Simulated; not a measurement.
The relaxed structure here is a generated cell of BP: the first start was made by placing the elements on the sites of a structure type, and the end was not matched to a known phase here, so it may be hypothetical. Known forms of BP include space group No. 216.

A relaxed structure of BP. Space group I4mm (No. 107). Calculation: PBEsol (plane waves to 420 eV, PAW, scalar-relativistic).

```cif
data_B2P2
_chemical_formula_sum 'P2 B2'
_space_group_name_H-M_alt 'I4mm'
_space_group_IT_number 107
_space_group_name_Hall 'I 4 -2'
_cell_length_a 2.86394
_cell_length_b 2.86394
_cell_length_c 5.12741
_cell_angle_alpha 90.000
_cell_angle_beta 90.000
_cell_angle_gamma 90.000
loop_
_atom_site_label
_atom_site_type_symbol
_atom_site_symmetry_multiplicity
_atom_site_Wyckoff_symbol
_atom_site_fract_x
_atom_site_fract_y
_atom_site_fract_z
_atom_site_occupancy
P1 P 2 a 0.00000 0.00000 0.04871 1
B1 B 2 a 0.00000 0.00000 0.42853 1
```
(The calculation used a cell of 2 atoms; values per cell refer to that cell.)

For BP, the volume per atom comes out as 10.51 Å³ and the band gap comes out as no gap (metallic). The density of states at the Fermi level comes out as about 0.24 states/eV/atom (0.05 eV Fermi–Dirac broadening, 23×23×23 k-mesh), the shortest distances is B–P 1.95 Å; P–P 2.86 Å; B–B 2.86 Å and the k-mesh is 23×23×23.

No spin polarisation in the result.

The run could not lose the symmetry of its start, so the end can be a saddle point.

It was reached from a disturbed copy of a Fm-3m (No. 225) cell (rock salt type), against which it lies -0.25 eV/atom.
